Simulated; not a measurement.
ZrRh:
```cif
data_RhZr
_chemical_formula_sum 'Rh1 Zr1'
_space_group_name_H-M_alt 'P 1'
_space_group_IT_number 1
_cell_length_a 3.27944
_cell_length_b 3.27944
_cell_length_c 3.27944
_cell_angle_alpha 90.000
_cell_angle_beta 90.000
_cell_angle_gamma 90.000
loop_
_space_group_symop_operation_xyz
  'x, y, z'
loop_
_atom_site_label
_atom_site_type_symbol
_atom_site_fract_x
_atom_site_fract_y
_atom_site_fract_z
_atom_site_occupancy
Rh1 Rh 0.00000 0.00000 0.00000 1
Zr1 Zr 0.50000 0.50000 0.50000 1
```

Relaxed with r²SCAN.

Q: Tabulate the valence density and the electron localisation function along the shortest Rh–Rh contact (3.28 Å), r²SCAN in a plane-wave PAW code.

A: 

```csv
distance from Rh (Å),density (e/Å³),ELF
0.33,10.77,0.76
0.49,7.05,0.71
0.66,3.86,0.60
0.82,1.67,0.41
0.98,0.69,0.24
1.15,0.39,0.20
1.31,0.27,0.25
1.48,0.22,0.33
1.64,0.21,0.36
1.80,0.22,0.33
1.97,0.27,0.25
2.13,0.39,0.20
2.30,0.69,0.24
2.46,1.67,0.41
2.62,3.86,0.60
2.79,7.05,0.71
2.95,10.77,0.76
```

The density is the valence pseudo-density with augmentation charge, so density and ELF within about 1 Å of a nucleus are not all-electron values.

Space group Pm-3m (CsCl type). The workflow started from an entry of the Crystallography Open Database (COD), which files this formula under 2 space groups. Whether it is the stable phase at ambient conditions was not checked. The cell was relaxed with r²SCAN under the symmetry of its start; of distortions, only those at the zone centre were tested. No spin polarisation was allowed.

Potentials: the later of the program's two PAW sets.
